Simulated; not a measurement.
### Question
GaAs (wurtzite, space group No. 186) is relaxed with r²SCAN in a plane-wave PAW code. What lattice parameters of the conventional cell result?

### Answer
a = 3.993 Å, c = 6.584 Å.

### Question
Give the free coordinates with the occupied sites.

### Answer
In one choice of origin and axes:

| atom | site | symmetry | x | y | z |
|---|---|---|---|---|---|
| Ga | 2b | 3m. | 0.3333 | 0.6667 | 0.0001 |
| As | 2b | 3m. | 0.3333 | 0.6667 | 0.3739 |

### Question
Is it a metal or does it have a gap at this level?

### Answer
A gap of 0.98 eV, direct.

Space group P6_3mc (wurtzite). The first step of the workflow began from a Materials Project structure, measured or hypothetical; the Crystallography Open Database copy checked does not list it. It is not the phase usual at ambient conditions (space group No. 216). Symmetry was held in the r²SCAN relaxation; its stability against distortions is not shown here. Spin–orbit coupling is left out wherever it is not named.

Potentials: the earlier of the program's two PAW sets. The files were generated under PBE; for other functionals the program regenerates the frozen cores, and for LDA and PBEsol the local potential too.
